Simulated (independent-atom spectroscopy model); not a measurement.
Simulated microprobe data: single-scattering Monte Carlo (8000 tracks, Dirac elastic cross sections, Joy-Luo stopping), k-ratios against notional pure-element standards, absorption on the way out, no fluorescence or Coster-Kronig feeding. H to Be give no line.

Problem. At 20 keV and take-off angle 40° a compound of density 12.724 g/cm³ gives the k-ratios Mg Kα 0.0523, Ir Mα 0.880. It holds only these elements. What is its simplest formula?

Solution. The composition follows by iterating the matrix correction: Mg₂Ir₃, with mass fractions Mg 7.8 %, Ir 92.2 %. The matrix corrections, mass fraction over k-ratio, are Mg 1.49, Ir 1.05; the escaping fractions of the generated X-rays are Mg 0.39, Ir 0.63.

Run: 0.77 s of CPU time on 1 thread of Intel(R) Xeon(R) Processor @ 2.60GHz (shared host), peak memory 0.87 GiB. The time includes the standards where they had not yet been cached.
